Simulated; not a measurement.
Input:

Li2S (anti-fluorite, Fm-3m), a = 5.654 Å, b = 5.654 Å, c = 5.654 Å, α = 90.00°, β = 90.00°, γ = 90.00°; the cell used has 3 atoms.

This is the PBEsol-relaxed structure.

Q: All from PBEsol (plane waves, PAW), unless another level is named. Estimate the smallest direct gap on the standard path.

A: 4.21 eV.

Q: What about the hole effective mass, band 2 of 3 at the edge?

A: 0.91 along [100], 0.91 along [110], 2.2 along [111] (mₑ).

Q: Predict the weight of the valence-edge state by species (Voronoi cells).

A: S 81 %, Li 19 %.

The PBEsol relaxation kept the symmetry of its start.

Potentials: the later of the program's two PAW sets.
